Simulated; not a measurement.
Level of theory: DFT, PBEsol, scalar-relativistic, no spin polarisation; plane waves to 600 eV with PAW datasets, 6×6×6 k-mesh, Gaussian smearing of 0.05 eV. The datasets are the program's generated set soft_2.

A compound XCl has these computed properties.

* Space group: F-43m (No. 216)
* Conventional cell: a = 7.813 Å, b = 7.813 Å, c = 7.813 Å, α = 90.00°, β = 90.00°, γ = 90.00°
* Volume: 59.61 Å³/atom
* Band gap: 4.05 eV
* Smallest direct gap: 4.40 eV
* Formation energy from the elements (0 K, uncorrected): -1.86 eV/atom
* Bulk modulus (Birch–Murnaghan): 9.2 GPa
* Pressure derivative B0′: 4.9
* Shear modulus (Hill): 0.9 GPa
* Young's modulus: 2.7 GPa
* Poisson's ratio: 0.45
* Elastically stable: barely (least eigenvalue 0.7 GPa), so the shear moduli are uncertain

Sites: X on 4a, Cl on 4d.

Q: Which element is X?
A. At
B. Ra
C. Fr
D. Ac

A: C. X is Fr, so the compound is FrCl.

This is a trial structure made by placing the elements on a prototype's sites, so it needn't be the stable form.

Semilocal functionals underestimate band gaps, commonly by a third or more. Spin–orbit coupling, which matters for such heavy elements, is left out. The program warned that the potential is rough where the density is thin (voids or gaps), so long spacings are poorly fixed.

Wall time of the runs with 2 atoms in the input, where recorded: PBEsol single point (5 runs), 1.5 to 7.9 s each; PBEsol elastic-constant run, 27 s. They ran on 4 threads (processor not recorded). Launch command: `dft run input.yaml --threads 4 --pin off --max-ram 4096MiB --backend cpu --events-out ev --progress --plain --runs-dir out`. Each time covers all that its run computed. The program was a development build.
